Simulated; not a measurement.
CaGaSi in space group P-6m2 (No. 187; Ca on 1e, Ga on 1b, Si on 1d) under volume change, PBE in a plane-wave PAW code, shape and atoms relaxed at each volume.

| V (Å³/atom) | E − E(relaxed) (meV/atom) | P (GPa) |
|---|---|---|
| 19.742 | 34.1 | 6.05 |
| 20.393 | 14.4 | 3.73 |
| 21.043 | 3.4 | 1.74 |
| 21.694 | 0.0 | 0.00 |
| 22.345 | 3.1 | -1.49 |
| 22.996 | 11.7 | -2.73 |
| 23.647 | 25.1 | -3.79 |

Q: What does a third-order Birch–Murnaghan fit give for V₀, B₀ and B′?

A: V₀ = 21.70 Å³/atom, B₀ = 52.8 GPa, B′ = 4.1.

The workflow started from a Materials Project entry (that database holds measured and hypothetical structures alike); the Crystallography Open Database copy checked does not list it. With Ga and Si taken as one species the cell has the higher symmetry P6/mmm, so it may be an ordered model of a mixed-site phase. Whether it is the stable phase at ambient conditions was not checked. The cell was relaxed with PBE under the symmetry of its start; of distortions, only those at the zone centre were tested, and some modes there are weakly imaginary.

Potentials: the later of the program's two PAW sets.
